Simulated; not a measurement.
This is a known allotrope of Hf, reached from a generated start. Known forms of Hf include space group No. 194.

Phonons of a relaxed structure of Hf by density-functional perturbation theory (low response-accuracy setting, no LO–TO term) at Γ and zone-boundary points with q components 0 or ½ of the primitive reciprocal vectors. Computed with r2SCAN (plane waves to 500 eV, PAW, scalar-relativistic). Γ-centred k-mesh 18×18×18, Fermi–Dirac smearing 0.05 eV. The values are rounded to 5 cm⁻¹; in metals and narrow-gap cells they move by 10 % and more with mesh and smearing.

```xyz
1
Lattice="-1.7694 1.7694 1.7694 1.7694 -1.7694 1.7694 1.7694 1.7694 -1.7694" Properties=species:S:1:pos:R:3 pbc="T T T"
Hf     0.0000     0.0000     0.0000
```

Space group Im-3m (No. 229), bcc (W type).

### Question
Are there soft modes? Where, and how strong?

### Answer
It is dynamically unstable: imaginary modes at N (½, 0, 0) (100i cm⁻¹).

### Question
Give the phonon wavenumbers.

### Answer
```tsv
q	wavenumbers (cm⁻¹; i marks imaginary)
Γ	0 (×3)
N (½, 0, 0)	100i, 85, 90
H (½, ½, ½)	135 (×3)
```

### Question
The atoms are displaced along the most unstable mode at N (½, 0, 0) (largest move 0.15 Å) and cell and atoms are relaxed. What results?

### Answer
The pattern moves Hf by 1.00 (largest amplitude of each element, relative to the largest of all) and lowers the symmetry to Cmcm (No. 63) in a cell of 2 atoms. On relaxation it does not go back: it reaches P6₃/mmc (No. 194), hcp (Mg type), 0.21 eV/atom below the parent; volume +0.9 %.

```cif
data_Hf2
_chemical_formula_sum 'Hf2'
_space_group_name_H-M_alt 'P63/mmc'
_space_group_IT_number 194
_space_group_name_Hall '-P 6c 2c'
_cell_length_a 3.19779
_cell_length_b 3.19779
_cell_length_c 5.04743
_cell_angle_alpha 90.000
_cell_angle_beta 90.000
_cell_angle_gamma 120.000
loop_
_atom_site_label
_atom_site_type_symbol
_atom_site_symmetry_multiplicity
_atom_site_Wyckoff_symbol
_atom_site_fract_x
_atom_site_fract_y
_atom_site_fract_z
_atom_site_occupancy
Hf1 Hf 2 d 0.66667 0.33333 0.25000 1
```

No spin polarisation in the result.
